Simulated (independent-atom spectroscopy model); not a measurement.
# Simulated characterisation of Ca₃P₂O₈

Density 3.469 g/cm³ (from a cell in the Crystallography Open Database); formula mass 310 g/mol; mass fractions Ca 38.8 %, P 20.0 %, O 41.3 %.

**X-ray fluorescence.** Simulated primary fluorescence of a thick homogeneous sample (Sherman equation, xraylib cascade cross sections); no secondary enhancement or detector response. Only a fixed set of main lines is modelled (Kα, Kβ; from Sc Lℓ, Lη, Lα, Lβ1-4,6,15, Lγ1-3; from Gd Mα and Mβ, which are rough), and Siegbahn partners within 80 eV are merged at their weighted mean. Lines under 1 keV or 0.3 % are left out.

Conditions: 15 keV photons, incidence 30°, take-off 60° from the surface.

```tsv
energy (keV)	assignment	relative intensity	depth (μm)
2.010	P Kα1,2	3.4	3.7
3.690	Ca Kα1,2	100.0	9.5
4.013	Ca Kβ1,3	15.4	12
```

The depth is the 1/e sampling depth of each line in this geometry.

**Photoelectron survey.** Simulated survey. Each area is atoms × Dirac-Hartree-Slater cross section × dipole angular factor (unpolarised light) × TPP-2M mean free path, with flat transmission and tabulated elemental binding energies, so there are no chemical shifts. The TPP-2M gap parameter is set to 0, which shortens the paths if the solid is an insulator. The tabulated P 2p energy lies about 5 eV above that of elemental phosphorus, near the values of phosphates. Listed are full shells bound by more than 14 eV, with kinetic energy above 150 eV and area above 1 % of the strongest (a doublet is listed only if both partners pass the cuts on binding and kinetic energy, and then whole if its stronger partner passes 1 %); Auger lines and the 2s levels of N, O and F are left out, and shallow levels are bands in real solids.

Conditions: photon energy 1486.7 eV, 45° between source and analyser.

```
binding energy (eV)  assignment  relative intensity
               16.2        P 3s                 1.3
               25.4       Ca 3p                10.0
               44.3       Ca 3s                 6.2
              135.3     P 2p3/2                10.2
              136.2     P 2p1/2                 5.2
              189.3        P 2s                12.9
              346.2    Ca 2p3/2                53.8
              349.7    Ca 2p1/2                27.6
              438.4       Ca 2s                36.3
              532.0        O 1s               100.0
```

**Electron-excited X-ray lines.** Calculated thin-foil intensities (RBEB ionisation, xraylib yields and rates) for an ideal detector. Only a fixed set of main lines is modelled (Kα, Kβ; from Sc Lℓ, Lη, Lα, Lβ1-4,6,15, Lγ1-3; from Gd Mα and Mβ, which are rough), and Siegbahn partners within 80 eV are merged at their weighted mean. Lines under 0.5 % are left out.

Conditions: 80 keV beam, spectrum up to 20 keV.

```csv
energy (keV),assignment,relative intensity
0.525,"O Kα1,2",100.0
2.010,"P Kα1,2",41.2
2.136,"P Kβ1,3",1.8
3.690,"Ca Kα1,2",65.8
4.013,"Ca Kβ1,3",8.3
```

**Core-loss edges.** Calculated core-loss signals from Born partial cross sections, each subshell integrated from its own tabulated edge; fine structure, white lines and giant resonances are missing. The tabulated P 2p energy lies about 5 eV above that of elemental phosphorus, near the values of phosphates. Listed are K, p, d and f edges from 35 to 3200 eV; where a pair is split by more than 0.35 of the window only the lower edge is given, and overlap of windows is ignored.

Conditions: 100 keV beam, collection semi-angle 50 mrad, window 100 eV.

```csv
edge (eV),assignment,relative intensity,cross section (b)
135,"P L2,3",100.0,103000
346,"Ca L2,3",32.0,22000
532,O K,11.1,2880
2146,P K,0.11,114
```
